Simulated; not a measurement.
**Is this MgTeSe3 stable against decomposition?**

These are results of DFT PBE, scalar-relativistic, plane waves, PAW, not measurements. All cells share a 420 eV cutoff and Γ-centred k meshes spaced at most about 0.3 Å⁻¹ (about 0.25 or finer for metals, 2π included). No spin polarisation.

The zero of energy is the elements' standard structures at the same level; no fitted shifts are applied.

All energies are static (0 K, no zero-point motion). No dispersion correction is applied, so the spacing and binding between layers, chains or molecules are poorly described (MgTeSe3 P4mm, TeSe2 C2). Spin–orbit coupling, which can matter for Te, is left out. The reference forms of Se and Te are held partly by dispersion forces, which this level lacks.

The competitors are the elements and 10 reference phases of this chemical system (from databases or known types, among them Mg4Te3Se, Mg5Se, Mg5Te, MgSe, MgSe2, MgTe, MgTe2, Te3Se), relaxed at the same level; other known phases may be missing.

The candidate was reached from: KAgCl3 type (P4mm).

Space group P4mm (No. 99). a = 5.342 Å, b = 5.342 Å, c = 6.332 Å, α = 90.00°, β = 90.00°, γ = 90.00°
```csv
atom,site,symmetry,x,y,z
Mg,1b,4mm,0.5000,0.5000,0.3096
Te,1a,4mm,0.0000,0.0000,0.5171
Se,2c,2mm.,0.5000,0.0000,0.3568
Se,1a,4mm,0.0000,0.0000,0.8977
```

Question: Is it stable, and against what?

Answer: Not stable. Its formation energy is -0.228 eV/atom. The lowest competing mixture at this composition is this:

```tsv
phase	space group	source	share of atoms	ΔE_f (eV/atom)
MgSe	P6_3mc (No. 186)	Materials Project	0.4000	-1.261
TeSe2	C2 (No. 5)	Materials Project	0.6000	-0.010
```

The mixture lies at -0.510 eV/atom, and the candidate lies 0.28 eV/atom above it. The candidate matches no cell in the subsets of the Crystallography Open Database and the Materials Project at hand. The margin is far too high for a likely synthesis.
